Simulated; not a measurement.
**In₃Te₅: a first pass over candidate cells**

Computed with DFT PBE, scalar-relativistic, plane waves, PAW. Each cell gets a short relaxation within its symmetry: 420 eV, a coarse mesh through Γ, smearing of 0.2 eV, at most 16 steps to 0.08 eV/Å and 0.8 GPa. No spin polarisation. Energies are free energies per atom, good to about 0.1 eV/atom between metallic cells, end volumes are rough, and groups of ends are read at 0.1 Å.

The candidates are structure types from databases with the species swapped, cells proposed by chemical analogy and random cells on Wyckoff sites, with guessed sizes.

```csv
#,made from,sites,V start (Å³/atom)
1,random sites (P6/mmm),"In 2e, 1b; Te 1a, 2d, 2c",37.8
2,proposed by analogy (P-3m1),"In 1a, 2d; Te 2d, 1b, 2d",29.7
3,Ti3Al5 cell (Pmmm),"In 2r, 1h; Te 1c, 1a, 1f, 2s",32.6
4,random sites (P-6m2),"In 2i, 1b; Te 2h, 2g, 1a",38.0
5,random sites (P6/mmm),"In 3f; Te 3g, 1a, 1b",33.3
6,random sites (R-3m),"In 6c, 3a; Te 6c, 3b, 6c",33.3
7,random sites (R-3m),"In 9e; Te 9d, 3b, 3a",34.1
8,proposed by analogy (I4/m),"In 4d, 2b; Te 8h, 2a",29.7
9,random sites (Pm-3m),"In 3d; Te 3c, 1a, 1b",32.1
10,Ti3Al5 cell (P4/mmm),"In 1b, 1c, 1d; Te 4i, 1a",32.6
11,Ga3Pt5 cell (Cmmm),"In 4j, 2a; Te 4e, 2b, 4h",27.0
12,random sites (P6/mmm),"In 1a, 2e; Te 3f, 2d",35.8
13,random sites (P6/mmm),"In 2c, 1b; Te 2d, 3g",31.5
14,random sites (P6/mmm),"In 1a, 2c; Te 2d, 2e, 1b",34.6
15,Ti3Pd5 cell (P4/mmm),"In 2h, 1b; Te 2g, 1a, 2h",32.4
16,random sites (P6/mmm),"In 3g; Te 3f, 1b, 1a",31.7
17,Yb3Si5 cell (P-62m),"In 3f; Te 2d, 3g",37.3
18,random sites (R-3m),"In 9d; Te 9e, 3b, 3a",33.0
19,random sites (P4/mmm),"In 2e, 1b; Te 4l, 1d",33.4
20,random sites (P6/mmm),"In 1b, 2d; Te 4h, 1a",36.3
21,random sites (R-3m),"In 9d; Te 9e, 6c",33.9
22,Ce3Pd5 cell (P-62m),"In 3g; Te 3f, 2c",32.3
23,random sites (P-42m),"In 1a, 2f; Te 4n, 1c",33.2
24,Fe5Co3 cell (Im-3m),"In 6b; Te 2a, 8c",30.1
25,random sites (P6/mmm),"In 2c, 1a; Te 3f, 2e",32.2
```

Question: Which candidates end lowest after the short relaxation, and how do the others rank?

Answer: The lowest end has space group I4/m (No. 87) and 35.4 Å³/atom; only candidate 8 reaches it. The lowest start before relaxing, candidate 2, ends close behind. 1 other end lies within 0.1 eV/atom of it, so the top isn't resolved yet.

```csv
#,E start (eV/atom),E end (eV/atom),end group,V end (Å³/atom),finished,same end as
8,0.13,0.00,I4/m,35.4,yes,-
2,0.04,0.00,P-3m1,31.9,yes,-
9,0.10,0.10,Pm-3m,32.1,yes,-
22,0.18,0.14,P-62m,33.0,yes,-
17,0.37,0.15,P-62m,33.4,yes,22
23,1.58,0.15,P-42m,33.4,yes,-
3,0.28,0.16,Pmmm,32.2,yes,-
16,0.27,0.18,P6/mmm,31.4,yes,-
5,0.19,0.18,P6/mmm,31.2,yes,16
6,1.31,0.19,R-3m,32.1,yes,-
11,0.31,0.20,Cmmm,29.2,yes,-
15,0.29,0.22,P4/mmm,29.3,yes,-
24,0.24,0.24,Im-3m,29.2,yes,-
10,0.31,0.24,P4/mmm,29.5,yes,-
7,0.30,0.26,R-3m,30.9,yes,-
4,4.34,0.27,P-6m2,41.0,stopped early,-
18,0.33,0.30,R-3m,29.5,yes,-
19,1.27,0.32,P4/mmm,38.9,yes,-
20,0.44,0.37,P6/mmm,31.7,yes,-
1,4.63,0.43,P6/mmm,41.7,yes,-
14,0.93,0.49,P6/mmm,41.8,yes,-
21,1.19,0.49,R-3m,35.2,yes,-
12,0.69,0.54,P6/mmm,39.7,yes,-
13,4.64,0.56,P6/mmm,70.5,yes,-
25,9.24,0.61,P6/mmm,82.9,yes,-
```

Energies count from the lowest end; groups are read at 0.1 Å. Cells stopped early, at the step cap or the time limit, are upper bounds. Ends are matched loosely, so a merged end can be a slightly distorted copy, and ends listed apart can be strained forms of one structure.

Weakly bound directions are ill-defined at this level, which has no dispersion term (P-3m1), and this can change margins and order among such cells. These runs have no spin–orbit coupling, which can matter for Te. The runs shown took about 58 CPU minutes on Intel(R) Xeon(R) Processor @ 2.50GHz (Skylake/Cascade Lake), a shared host. Some types were kept out of the candidates beforehand, so the set may lack a known form.
